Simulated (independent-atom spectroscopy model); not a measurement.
Calculated: refractive index n = 1 − δ + i β from Henke atomic scattering factors, independent atoms; the tables cover 30 eV to 30 keV.

The intended calculation: Pr₂Co₁₇, density 8.629 g/cm³, photon energy 9251.7 eV.

Question: This was typed. What does the program do?

```yaml
formula: Pr17Co2
density: 8.629   # g/cm3
photon_energy: 9251.7   # eV
```

Answer: It runs and returns δ = 1.730e-05, β = 2.506e-06. The atom counts were typed in reverse order, Pr₁₇Co₂ for Pr₂Co₁₇. The sound input gives δ = 1.838e-05 and β = 2.151e-06.
